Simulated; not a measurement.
According to r²SCAN+D4 (plane waves, PAW), BN in the hexagonal phase (P6_3mc; Pearson symbol hP12) relaxes to a = 2.499 Å, c = 19.781 Å. B on 2a has 3 nearest neighbours from 1.44 Å (trigonal planar); N on 2b has 3 nearest neighbours from 1.44 Å (trigonal planar); B on 2b has 3 nearest neighbours from 1.44 Å (trigonal planar); N on 2b has 3 nearest neighbours from 1.44 Å (trigonal planar). Against the elements it lies at -133 kJ/mol of atoms, with no fitted shifts.

It is gapped at this level: 4.70 eV (indirect). The valence maximum lies on the K–Γ line, 7 % of the way from K and the conduction minimum at M (3 equivalent valleys). The screened hybrid HSE06 puts the gap at 5.46 eV. The electron mass is 0.25, 0.99, 2.3 mₑ (principal values). The hole mass is 0.66, 3.1, 5.4 mₑ (principal values).

The bulk modulus is 320 kbar. The relaxed-ion elastic constants in GPa are C11 = 922, C12 = 202, C13 = -1.1, C33 = 33.5, C44 = 5.7. Bader charges are B +2.30 to +2.31, N -2.31 to -2.30 e.

The start of the workflow was typed in or built on a structure type. Its sites differ from those of the usual phase in this space group: another stacking or structure type. The r²SCAN+D4 relaxation kept the symmetry of its start; its stability against distortions is not shown here. The references are the lowest solids computed at this level, not always the standard phases (solids in place of the gases).

Potentials: the later of the program's two PAW sets.
